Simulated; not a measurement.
Question: GaCo (CsCl type, space group No. 221) is relaxed with PBE (plane waves, PAW). What lattice parameters of the conventional cell result?

Answer: a = 2.881 Å.

Space group Pm-3m (CsCl type). The cell was relaxed with PBE under the symmetry of its start. The workflow began spin-polarised and lost its moments. The cell computed holds one magnetic atom, so no antiferromagnetic order was within reach.

Potentials: the later of the program's two PAW sets.
